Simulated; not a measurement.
With the unnamed program at the r²SCAN+D4 level (PAW), O in the α-O2 structure (C2/m) relaxes to a = 4.544 Å, b = 3.443 Å, c = 4.370 Å, β = 120.9°.

It is gapped at this level: 2.63 eV (smallest direct gap 2.66 eV). The magnetic state found is antiferromagnetic.

The cell was relaxed with r²SCAN+D4 under the symmetry of its start, as lowered by the spin order. Magnetic state: antiferromagnetic, chosen from 5 collinear starts compared on coarse meshes (ties went to the first, and starts can fall back to one state), not a proven ground state. Textbook magnetic order: antiferromagnetic. The substance is a gas or liquid at ambient conditions; this is its low-temperature solid. Other orbital occupations within this spin state were not tried. No Hubbard U is applied.

Potentials: the later of the program's two PAW sets.
